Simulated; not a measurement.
## RaCu, relaxed from a CuAu-type start to space group Pm-3m (read at 0.02 Å)

Method: PBEsol, scalar-relativistic; no spin polarisation; PAW, 600 eV, 8×8×8 k-mesh, Gaussian smearing of 0.05 eV; PAW files: the program's generated set soft_2.

```
Ra Cu
1.0
     3.96526    0.00000    0.00000
     0.00000    3.96526    0.00000
     0.00000    0.00000    3.95735
Ra Cu
1 1
Cartesian
  0.0000 0.0000 0.0000
  1.9826 1.9826 1.9787
```

The cell came from substitution into a structure type; no database entry of this phase was matched, which doesn't show that none exists.

The cell above was scaled in volume, and shape and atoms were relaxed at each volume within its symmetry. Energies are counted from the cell above.

Cell and atoms are those of this level's equilibrium.

```
V (Å³/atom)  ΔE (meV/atom)  P (GPa)
      29.87              ?        ?
      30.49            0.8     0.44
      31.11            0.0     0.00
      31.73            0.7    -0.41
      32.36            2.8    -0.79
```

(1) Fill in the withheld row.

(2) What do the points give for the equilibrium volume, the bulk modulus and its pressure derivative (third-order Birch–Murnaghan)?

Answers:

(1) ΔE (meV/atom): 3.2, P (GPa): 0.96.

(2) V0 = 31.12 Å³/atom, B0 = 19.3 GPa, B0′ = 4.3.

B0·V0 = 19.3 GPa × 31.12 Å³ = 3.74 eV/atom sets the scale: near the minimum ΔE ≈ ½ B0 V0 x², with x = V/V0 − 1, and a pressure of 0.19 GPa squeezes the volume by about 1 %. At the ends of the curve: x = −4.0 % predicts 3.0 meV/atom and the run gives 3.2; x = +4.0 % predicts 3.0 meV/atom and the run gives 2.8. Compression costs more and expansion less than the parabola says, since the crystal stiffens as it shrinks; B0′ measures that.

Scalar-relativistic only: spin–orbit splittings of the heavy atoms' levels are missing. The run is a metal.

Wall-clock times with 2 atoms in the input, where recorded: PBEsol fixed-volume relaxation (4 runs), 9.5 to 11 s each; PBEsol single point, 14 s. They ran on 4 threads (processor not recorded). Each time covers all that its run computed. The program was a development build.
